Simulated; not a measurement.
BaN:
```yaml
crystal:
  lattice:
    - [0.00000, 2.97590, 2.97590]
    - [2.97590, 0.00000, 2.97590]
    - [2.97590, 2.97590, 0.00000]
  atoms:
    - { symbol: Ba, position: [0.00000, 0.00000, 0.00000] }
    - { symbol: N, position: [0.75000, 0.75000, 0.75000] }
```

Relaxed with PBEsol. Special points in fractions of this cell's reciprocal vectors: Γ (0.000, 0.000, 0.000); X (0.500, 0.000, 0.500); U (0.625, 0.250, 0.625); K (0.375, 0.375, 0.750); L (0.500, 0.500, 0.500); W (0.500, 0.250, 0.750).

Question: List the band energies nearest the Fermi level at these points for DFT-PBEsol with PAW potentials.

Answer: In eV from the Fermi level; about four levels below and three above (degenerate sets whole), none deeper than 8.9 eV; points with the same levels are listed once.

```
k              below                above
-  -----------------  -------------------
Γ  -1.08 -1.08 -1.08       2.20 6.34 6.34
X        -8.83 -1.52       0.40 0.40 3.62
U        -8.69 -1.03       0.08 0.17 3.49
L  -0.60 -0.60 -0.10  4.09 5.96 6.05 6.05
W  -8.59 -0.59 -0.45       0.28 3.67 4.34
```

Space group F-43m (zinc blende). The start of the workflow was typed in or built on a structure type; neither database checked (COD, Materials Project) lists it. It is a hypothetical cell. Symmetry was held in the PBEsol relaxation; its stability against distortions is not shown here. Its formation energy is positive at this level, so it is unstable against decomposition into the elements. With an odd number of electrons in the cell and no spin polarisation, the count alone makes it a metal. The hole lies in the N 2p bands, which can favour a ferromagnetic state with spin-split levels; that state was not tried here. Scalar-relativistic: spin–orbit coupling is off unless named, which matters more the heavier the elements.

Potentials: the earlier of the program's two PAW sets. The files were generated under PBE; for other functionals the program regenerates the frozen cores, and for LDA and PBEsol the local potential too.
